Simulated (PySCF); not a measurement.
## Data sheet of the cation C2F3⁺ (charge +1, singlet; SMILES of the neutral parent radical F[C]=C(F)F)

```
quantity                         value                        level  conditions
--------------------------  ----------  ---------------------------  ----------
highest occupied level       -17.15 eV  CAM-B3LYP/def2-TZVPD, PySCF         [1]
highest occupied level       -19.25 eV         HF/def2-TZVPD, PySCF         [1]
highest occupied level       -14.18 eV        PBE/def2-TZVPD, PySCF         [1]
mean static polarisability  25.3 bohr³  CAM-B3LYP/def2-TZVPD, PySCF         [1]
mean static polarisability  23.2 bohr³         HF/def2-TZVPD, PySCF         [1]
mean static polarisability  26.2 bohr³        PBE/def2-TZVPD, PySCF         [1]
orbital gap                    7.17 eV  CAM-B3LYP/def2-TZVPD, PySCF         [1]
orbital gap                   12.91 eV         HF/def2-TZVPD, PySCF         [1]
orbital gap                    1.66 eV        PBE/def2-TZVPD, PySCF         [1]
```

[1] gas phase, charge +1, run as a singlet (the ground state's spin is uncertain), geometry B3LYP-D3(BJ)/def2-SVP, with the CF2 group twisted perpendicular to the bent F–C–C plane.

Each value carries the errors of the level beside it; levels differ from row to row.
